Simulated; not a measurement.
MgTe:
```xyz
2
Lattice="0.0000 2.9529 2.9529 2.9529 0.0000 2.9529 2.9529 2.9529 0.0000" Properties=species:S:1:pos:R:3 pbc="T T T"
Mg     0.0000     0.0000     0.0000
Te     2.9529     2.9529     2.9529
```

Relaxed with PBEsol.

Q: Give charges and volumes of the independent atoms from Bader basins, PBEsol in a plane-wave PAW code.

A: 

```
atom  Bader charge (e)  Bader volume (Å³)
----  ----------------  -----------------
Mg1              +1.58                7.2
Te2              -1.58               44.3
```

Space group Fm-3m (rock salt). The first step of the workflow began from a Materials Project structure, measured or hypothetical; the Crystallography Open Database copy checked does not list it. COD files the formula under space group No. 186, so this cell is another polymorph or a model. Its standing as an ambient phase is unchecked. The PBEsol relaxation kept the symmetry of its start; its stability against distortions is not shown here. Scalar-relativistic: spin–orbit coupling is off unless named, which matters more the heavier the elements.

Potentials: the later of the program's two PAW sets.
